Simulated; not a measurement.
## Cd$_{3}$Ir: distorted cells

Method: DFT PBE, scalar-relativistic, plane waves, PAW.

Plane waves to 420 eV, a k mesh through Γ of 10×10×10 on the computed 4-atom cell and Gaussian smearing (0.10 eV); no spin polarisation.

Reference cell:

```yaml
crystal:
  lattice:
    - [4.21670, 0.00000, 0.00000]
    - [0.00000, 4.21670, 0.00000]
    - [0.00000, 0.00000, 4.21670]
  atoms:
    - { symbol: Cd, position: [0.00000, 0.50000, 0.50000] }
    - { symbol: Cd, position: [0.50000, 0.00000, 0.50000] }
    - { symbol: Cd, position: [0.50000, 0.50000, 0.00000] }
    - { symbol: Ir, position: [0.00000, 0.00000, 0.00000] }
```

Each variant moves atoms of this cell by the vectors given, if any (Å), and then applies a symmetric strain (tensor components, Cartesian axes). The reference cell isn't relaxed at this level. Energies are per atom at zero smearing, counted from the lowest variant. Pressure is positive in compression.

1. strain (xx yy zz yz xz xy, %) -0.50 -0.50 -0.50 0.00 0.00 0.00
2. strain (xx yy zz yz xz xy, %) 1.03 1.03 1.03 0.00 0.00 0.00
3. strain (xx yy zz yz xz xy, %) -0.27 -0.35 -3.31 0.00 1.10 0.00; moves: Cd1 (-0.027, 0.000, -0.002); Cd2 (0.025, 0.000, 0.017); Cd3 (0.025, 0.000, -0.027); Ir4 (-0.022, 0.000, 0.012)
4. strain (xx yy zz yz xz xy, %) 2.99 2.99 2.99 0.00 0.00 0.00
5. strain (xx yy zz yz xz xy, %) -2.03 -2.03 -2.03 0.00 0.00 0.00
6. strain (xx yy zz yz xz xy, %) -3.90 -3.90 -3.90 0.00 0.00 0.00

Order the variants by energy, lowest first.

1 (0.0 meV/atom), 2 (9.4 meV/atom), 3 (14.5 meV/atom), 5 (17.9 meV/atom), 4 (53.0 meV/atom), 6 (85.1 meV/atom).

Order them by pressure, highest first.

6 (15.84 GPa), 5 (6.47 GPa), 3 (3.85 GPa), 1 (0.63 GPa), 2 (-3.87 GPa), 4 (-8.06 GPa).

Spin–orbit coupling is left out, which can shift energies with elements as heavy as these.

Run times: 6 timed runs behind this (PBE single point; inputs of 4 atoms) took 7.5 to 76 s of wall time each (median 9.4 s), on one thread (processor not recorded). Launch command: `dft run input.yaml --threads 1 --pin off --max-ram 1331MiB --backend cpu --events-out ev --progress --plain --runs-dir out`. The program was a development build.
